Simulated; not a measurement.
Cu3Au4: balancing the decomposition

Method: DFT PBE, scalar-relativistic, plane waves, PAW. Settings: cutoff 420 eV, Γ-centred meshes spaced at most about 0.3 Å⁻¹, and about 0.25 Å⁻¹ or finer for metals (2π included), Gaussian smearing. No spin polarisation.

Energies over the elements count from the elements' standard structures at the same level, with no fitted energy shifts.

These are static total energies at zero pressure. These runs have no spin–orbit coupling, which can matter for Au.

A trial structure of Cu3Au4 (reached from: W3N4 type (Pm-3m); relaxed: space group Pm-3m (No. 221), a = 5.088 Å) has a formation energy of 0.351 eV/atom. At its composition the lowest mixture among the elements and 3 reference phases computed alike (others may be missing) consists of these:

| phase | source | ΔE_f (eV/atom) |
| --- | --- | --- |
| Au (solid) | element | -0.003 |
| CuAu (P4/mmm) | COD | -0.054 |

The lowest database cell of Au (-0.003) lies slightly below the reference, hence the non-zero entry.

Question: Write the balanced decomposition and find its energy per atom, per formula unit and per mole of formula units.

Answer: Balancing Cu and Au gives Cu3Au4 → Au + 3 CuAu. The left side holds 7 atoms, and the products take 1/7 (Au) and 6/7 (CuAu) of them. The mixture therefore lies at 1/7 × (-0.003) + 6/7 × (-0.054) = -0.047 eV/atom. The reaction energy is -0.047 − (0.351) = -0.398 eV/atom. Times 7 atoms that is -2.786 eV per Cu3Au4, and times 96.485 it is -269 kJ per mole of Cu3Au4. Decomposition is downhill, so the trial structure is unstable against this mixture.
